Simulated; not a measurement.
Input file for the program:

Input:
```yaml
crystal:
  lattice:
    - [3.2917772465, 0.0, 0.0]
    - [-1.6458886233, 2.8507627191, 0.0]
    - [0.0, 0.0, 5.3549838977]
  atoms:
    - { symbol: B, position: [0.0, 0.0, 0.0] }
    - { symbol: B, position: [0.0, 0.0, 0.5] }
    - { symbol: As, position: [0.3333333333, 0.6666666667, 0.25] }
    - { symbol: As, position: [0.6666666667, 0.3333333333, 0.75] }
kpoints:
  mp_grid: { grid: [14, 14, 8] }
basis: { xc_grid: 2 }
hamiltonian:
  xc: pbe
  pseudopotentials: { paw: { folder: ./paw }, kind: paw }
scf:
  occupations: { method: gaussian, width: 0.05 }
relax:
  f_tol: 0.01
  max_steps: 60
  cell: { stress_tol: 0.015 }
output: { eigenvalues: true }
```

Output (shortened):

```
Pseudopotential: B, paw, valence charge 3
Pseudopotential: As, paw, valence charge 15
Functional definition: PBE
Crystal: 4 atoms, lattice volume = 50.252 Å³
Basis set: ecut = 420 eV, 989 PW (Γ), exchange–correlation on 48×48×72 points (8 copies of the dense FFT grid, shifted against one another)
Bands: 22, of which v1, the nominal top of the filled ones, is band 18 counted from 1 (17 counted from 0)
Symmetry: 24 space group operations
Space group: P63/mmc (ITA 194), of the structure as read, at distance tolerance 3.7e-5 Å
k-points: 120 of 1568
SCF 1 converged in 8 iterations: F = -10020.210804 eV  dr2 = 3.06e-9
relax step   1: F+E_penalty+E_count = -10020.21080356 eV  Δ(F+E_penalty+E_count) = +0.000e0 eV  max|allowed force component| = 9.252e-18 eV/Å  Δτ_max = 0.0000 Å  P = +0.102 GPa  Ω = 50.252 Å³  (8 SCF iters, dr2 threshold 1.00e-7 eV, accepted)
Crystal: 4 atoms, lattice volume = 50.237 Å³
Basis set: ecut = 420 eV, 1003 PW (Γ), exchange–correlation on 48×48×72 points (8 copies of the dense FFT grid, shifted against one another)
SCF 2 converged in 5 iterations: F = -10020.219460 eV  dr2 = 2.00e-7
relax step   2: F+E_penalty+E_count = -10020.21946036 eV  Δ(F+E_penalty+E_count) = -8.657e-3 eV  max|allowed force component| = 1.156e-17 eV/Å  Δτ_max = 0.0000 Å  P = -0.104 GPa  Ω = 50.237 Å³  energy of the carried Pulay correction = +2.527e-5 eV  (5 SCF …
Crystal: 4 atoms, lattice volume = 50.225 Å³
SCF 3 converged in 4 iterations: F = -10020.220208 eV  dr2 = 7.51e-8
relax step   3: F+E_penalty+E_count = -10020.22020830 eV  Δ(F+E_penalty+E_count) = -7.479e-4 eV  max|allowed force component| = 2.197e-17 eV/Å  Δτ_max = 0.0000 Å  P = -0.015 GPa  Ω = 50.225 Å³  energy of the carried Pulay correction = +2.604e-5 eV  (4 SCF …
Crystal: 4 atoms, lattice volume = 50.212 Å³
SCF 4 converged in 4 iterations: F = -10020.220220 eV  dr2 = 6.72e-10
relax step   4: F+E_penalty+E_count = -10020.22021997 eV  Δ(F+E_penalty+E_count) = -1.167e-5 eV  max|allowed force component| = 2.255e-17 eV/Å  Δτ_max = 0.0000 Å  P = +0.011 GPa  Ω = 50.212 Å³  energy of the carried Pulay correction = +3.221e-5 eV  (4 SCF …
Crystal: 4 atoms, lattice volume = 50.217 Å³
SCF 5 converged in 3 iterations: F = -10020.220218 eV  dr2 = 1.46e-10
relax step   5: F+E_penalty+E_count = -10020.22021827 eV  Δ(F+E_penalty+E_count) = +1.695e-6 eV  max|allowed force component| = 4.626e-18 eV/Å  Δτ_max = 0.0000 Å  P =  0.000 GPa  Ω = 50.217 Å³  energy of the carried Pulay correction = +2.993e-5 eV  (3 SCF …
Crystal: 4 atoms, lattice volume = 50.217 Å³
Basis set: ecut = 420 eV, 1003 PW (Γ), exchange–correlation on 48×48×80 points (8 copies of the dense FFT grid, shifted against one another)
SCF 6 converged in 5 iterations: F = -10020.220260 eV  dr2 = 2.17e-13
relax step   6: F+E_penalty+E_count = -10020.22026050 eV  Δ(F+E_penalty+E_count) = -4.222e-5 eV  max|allowed force component| = 8.674e-18 eV/Å  Δτ_max = 0.0000 Å  P = +0.000 GPa  Ω = 50.217 Å³  stress off target by 1.55e-2 GPa  SCF on the basis re-selected at …
Crystal: 4 atoms, lattice volume = 50.217 Å³
SCF 7 converged in 3 iterations: F = -10020.220261 eV  dr2 = 1.26e-10
relax step   7: F+E_penalty+E_count = -10020.22026095 eV  Δ(F+E_penalty+E_count) = -4.539e-7 eV  max|allowed force component| = 6.361e-18 eV/Å  Δτ_max = 0.0000 Å  P =  0.000 GPa  Ω = 50.217 Å³  energy of the carried Pulay correction = +1.435e-7 eV  (3 SCF …
Crystal: 4 atoms, lattice volume = 50.217 Å³
SCF 8 converged in 4 iterations: F = -10020.220260 eV  dr2 = 3.30e-12
relax step   8: F+E_penalty+E_count = -10020.22026040 eV  Δ(F+E_penalty+E_count) = +5.472e-7 eV  max|allowed force component| = 8.674e-18 eV/Å  Δτ_max = 0.0000 Å  P =  0.000 GPa  Ω = 50.217 Å³  stress off target by 8.19e-5 GPa  SCF on the basis re-selected at …
SCF converged after 4 iterations
Stability not checked: this state was not tested for a lower state beside it, because too few of the mixer's solves of this state at the end of the SCF gave a …
Free energy (F): -10020.220260 eV
Harris-Foulkes:  -10020.220260 eV  (|F-HF|=3.64e-12)
Internal energy: -10020.217928 eV  (E = F + TS)
E sigma→0 (E₀):  -10020.219094 eV
Entropy (-TS):   -0.002333 eV (-0.583 meV/atom)
Fermi energy:    12.139842 eV
--- Per-component energies (eV) ---
  E_band       = -385.784142
  E_kinetic    = 282.824191
  E_local      = -3596.670556  (includes V_loc(G=0)·N_el)
  E_nonlocal   = -765.289242
  E_hartree    = 2073.767136
  E_xc         = -204.236664
  E_vxc        = -222.132812  (∫ρ·V_xc dr)
  E_paw        = -4184.305694  (= ΣΔE_a)
  E_vpaw       = -232.050023  (= ΣTr[D̂ρ^β])
  E_aug_tail   = -0.000013  (compensation charges beyond the density's cutoff)
  E_ewald      = -3626.307087
  E_smearing   = -0.002333  (= −TS)
  E_closure    = 0.000000  (closes the sum)
  Σ components = -10020.220260   (vs F -10020.220260, Δ=0.00e0)
--- Forces (eV/Å), atoms counted from 1 ---
  atom   1  B      0.00000000     0.00000000     0.00000000
  atom   2  B      0.00000000     0.00000000     0.00000000
  atom   3  As     0.00000000     0.00000000     0.00000000
  atom   4  As     0.00000000     0.00000000     0.00000000
  max |Σ_I F_I| component: 2.31e-18 eV/Å
--- Stress (GPa, compression-positive) ---
       -0.000082       0.000000       0.000000
        0.000000      -0.000082       0.000000
        0.000000       0.000000      -0.000006
  P = ⅓ Tr σ = -0.0001 GPa (-0.001 kbar)
--- Band table (eV; the first three rows and the last of 120) ---
  k-point 0: bands = ["-23.9578", "-23.9578", "-23.9563", "-23.9563", "-23.9484", "-23.9468", "-23.9468", "-23.9454", "-23.9388", "-23.9388", "-3.6960", "-0.2268", "2.4402", "11.4452", "11.4452", "12.2260", "13.5078", "13.5078", "14.3160", "14.7021", "14.7021", "15.5887"]
  k-point 1: bands = ["-23.9579", "-23.9579", "-23.9564", "-23.9564", "-23.9483", "-23.9463", "-23.9463", "-23.9455", "-23.9390", "-23.9390", "-3.6256", "-0.5885", "2.9356", "11.4986", "11.4986", "11.5068", "13.3630", "13.3630", "14.5993", "14.8276", "14.8276", "15.5776"]
  k-point 2: bands = ["-23.9581", "-23.9581", "-23.9568", "-23.9568", "-23.9479", "-23.9458", "-23.9451", "-23.9451", "-23.9396", "-23.9396", "-3.4148", "-1.2838", "4.0298", "10.0730", "11.6564", "11.6564", "13.0285", "13.0285", "14.9494", "15.1325", "15.1325", "15.5400"]
  k-point 119: bands = ["-23.9515", "-23.9515", "-23.9511", "-23.9511", "-23.9481", "-23.9481", "-23.9472", "-23.9472", "-23.9344", "-23.9344", "1.2505", "1.2505", "3.7379", "3.7379", "5.5834", "5.5834", "11.8195", "11.8195", "12.6396", "12.6396", "14.4083", "14.4083"]
--- Relaxed structure (6 steps of the walk, 6 accepted, 2 SCFs on fresh bases) ---
  F+E_penalty+E_count = -10020.22026040 eV   max|allowed force component| = 8.674e-18 eV/Å   (the final SCF, on the basis selected at the relaxed cell)
  cell:  # Å, volume = 50.2171 Å³
    - [3.2627100757934677, 2.8612669454195744e-11, 0.0]
    - [-1.631355037921513, 2.825589810806288, 0.0]
    - [0.0, 0.0, 5.447080191783897]
  atoms:
    - { symbol: B, position: [0.0, 0.0, 0.0] }
    - { symbol: B, position: [0.0, 0.0, 0.5] }
    - { symbol: As, position: [0.3333333333333333, 0.6666666666666669, 0.25] }
    - { symbol: As, position: [0.6666666666666667, 0.33333333333333337, 0.7500000000000001] }
```

Cost: around 90 core-seconds (rough) on shared cores.

Space group P6_3/mmc (NiAs type). The start of the workflow was typed in or built on a structure type; neither database checked (COD, Materials Project) lists it. It is not the phase usual at ambient conditions (space group No. 216). Symmetry was held in the PBE relaxation; whether a distortion lowers the energy is not shown. Its formation energy is positive at this level, so this hypothetical phase is unstable against the elements and at most metastable. Spin–orbit coupling is left out wherever it is not named.

Potentials: the earlier of the program's two PAW sets.

The program is a plane-wave DFT code.
